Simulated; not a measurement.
Si:
```yaml
crystal:
  lattice:
    - [3.82536, 0.00000, 0.00000]
    - [-1.91268, 3.31286, 0.00000]
    - [0.00000, 0.00000, 6.32383]
  atoms:
    - { symbol: Si, position: [0.33333, 0.66667, 0.06298] }
    - { symbol: Si, position: [0.66667, 0.33333, 0.93702] }
    - { symbol: Si, position: [0.66667, 0.33333, 0.56298] }
    - { symbol: Si, position: [0.33333, 0.66667, 0.43702] }
```

Relaxed with PBEsol. Special points in fractions of this cell's reciprocal vectors: Γ (0.000, 0.000, 0.000); M (0.500, 0.000, 0.000); K (0.333, 0.333, 0.000); A (0.000, 0.000, 0.500); L (0.500, 0.000, 0.500); H (0.333, 0.333, 0.500).

List the band energies nearest the valence-band maximum at these points for plane-wave PAW PBEsol.

In eV from the valence-band maximum; about four levels below and three above (degenerate sets whole), none deeper than 8.9 eV; points with the same levels are listed once.

| k | below | above |
|---|---|---|
| Γ | -1.53 -1.53 -0.36 0.00 0.00 | 0.96 1.95 1.95 |
| M | -4.73 -3.09 -3.05 -1.45 | 0.29 2.27 2.89 |
| K | -5.27 -3.64 -3.64 -3.39 | 0.69 5.29 5.35 5.35 |
| A | -0.94 -0.94 -0.94 -0.94 | 1.75 1.75 2.93 2.93 2.93 2.93 |
| L | -2.48 -2.48 -2.45 -2.45 | 0.82 0.82 1.56 1.56 |
| H | -4.56 -4.56 -2.01 -2.01 | 1.48 1.48 3.49 3.49 |

Space group P6_3/mmc. The first step of the workflow began from a Materials Project structure, measured or hypothetical; the Crystallography Open Database copy checked does not list it. It is not the phase usual at ambient conditions (space group No. 227). The PBEsol relaxation kept the symmetry of its start; whether a distortion lowers the energy is not shown.

Potentials: the later of the program's two PAW sets.
